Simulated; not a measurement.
# Bi2S3 — ²⁰⁹Bi nuclear quadrupole resonance

Cell: a COD entry (listed for 5.9 GPa) whose atoms were relaxed with PBE, the cell held.

Space group Pnma (No. 62); a = 10.7580, b = 3.8833, c = 10.6500 Å.

| site | Wyckoff | site symmetry | x | y | z |
| --- | --- | --- | --- | --- | --- |
| Bi1 | 4c | .m. | 0.9952 | 0.2500 | 0.6773 |
| Bi5 | 4c | .m. | 0.3239 | 0.2500 | 0.4719 |
| S9 | 4c | .m. | 0.0511 | 0.2500 | 0.1288 |
| S13 | 4c | .m. | 0.3757 | 0.2500 | 0.0584 |
| S17 | 4c | .m. | 0.2228 | 0.2500 | 0.7985 |

One atom of each set is listed.

Level of theory: DFT, PBE, plane waves and PAW, scalar-relativistic, 420 eV cutoff, Γ-centred 3×7×3 k-points, Fermi–Dirac smearing 0.02 eV.

²⁰⁹Bi: I = 9/2, Q = -516.0 mb (year-2017 value). Static lattice, zero field.

(1) Predict the zero-field ²⁰⁹Bi lines of each site.

Answers

(1) For I = 9/2 and η = 0 the lines are |C_Q|/24 times 1, 2, 3 and 4; η shifts the lowest up most.

```csv
site,atoms,V_zz (10²¹ V/m²),C_Q (MHz),η,line frequencies (MHz)
Bi1,4,-2.17,27.1,0.01,"1.13, 2.26, 3.39, 4.52"
Bi5,4,-10.45,130,0.18,"6.85, 10.5, 16.2, 21.7"
```

At this cell the PBE pressure is 8 GPa, so with PBE the cell would grow if it were relaxed. Spin–orbit coupling is left out, which by the program's warning shifts gradients at and beside heavy atoms such as Bi by some per cent, and by up to a factor of two. Newer work puts Q(²⁰⁹Bi) near −420 mb, which would lower these couplings by about a fifth.

The relaxation (4 steps) took 3.1 min of wall time (6 min of CPU time) and 1.4 GiB at its peak, on 2 threads of Intel Xeon Processor @ 2.50GHz (Skylake/Cascade Lake) (x86_64; 62 cores open to the job, memory cap 5.0 GiB, no GPU), a shared host with a load of 0.8 a core.
